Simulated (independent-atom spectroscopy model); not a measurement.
## Microprobe k-ratios of Na₂SnF₆

Material: Na₂SnF₆, density 3.658 g/cm³ (from a DFT-relaxed cell). Simulated microprobe data: single-scattering Monte Carlo (8000 tracks, Dirac elastic cross sections, Joy-Luo stopping), k-ratios against notional pure-element standards, absorption on the way out, no fluorescence or Coster-Kronig feeding. H to Be give no line. Absorption of lines under 1 keV comes from tables that are poor there, so their k-ratios are uncertain by tens of per cent; lines near an edge of the matrix are ill-defined too.

Beam 20 keV at normal incidence, take-off angle 40°.

```csv
line,mass share (%),k-ratio,k / mass fraction,escaping fraction,mean depth (nm)
Na Kα,16.5,0.0456,0.28,0.19,850
Sn Lα,42.6,0.377,0.89,0.87,760
F Kα,40.9,0.144,0.35,0.20,870
```

Run: 0.80 s of CPU time on 1 thread of Intel(R) Xeon(R) Processor @ 2.60GHz (shared host), peak memory 0.87 GiB. The time includes the standards where they had not yet been cached.
